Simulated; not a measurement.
ZnF₂:
Space group P4₂/mnm (No. 136); a = 4.801 Å, b = 4.801 Å, c = 3.175 Å, α = 90.00°, β = 90.00°, γ = 90.00°

| atom | site | symmetry | x | y | z |
|---|---|---|---|---|---|
| Zn | 2a | m.mm | 0.0000 | 0.0000 | 0.0000 |
| F | 4f | m.2m | 0.3044 | 0.3044 | 0.0000 |

Relaxed at zero pressure with PBE (plane waves, PAW).

**Question.** The volume is lowered by 3 % and shape and atoms relax at that volume. What pressure results, and how do the axes share the change?

**Answer.** 3.1 GPa; a -1.3 %, b -1.3 %, c -0.5 %; the energy rises by 3 meV/atom.

**Question.** The gap sampled on the k-mesh is 3.53 eV before. And after?

**Answer.** 3.54 eV.

**Question.** Give the new structure.

**Answer.** 
Space group P4₂/mnm (No. 136); a = 4.7390 Å, b = 4.7390 Å, c = 3.1609 Å, α = 90.00°, β = 90.00°, γ = 90.00°

| atom | site | symmetry | x | y | z |
|---|---|---|---|---|---|
| Zn | 2a | m.mm | 0.0000 | 0.0000 | 0.0000 |
| F | 4f | m.2m | 0.3034 | 0.3034 | 0.0000 |

The phase is kept; no other phase was compared at this pressure.

Space group P4_2/mnm (rutile). Symmetry was held in the PBE relaxation.

Potentials: the later of the program's two PAW sets.
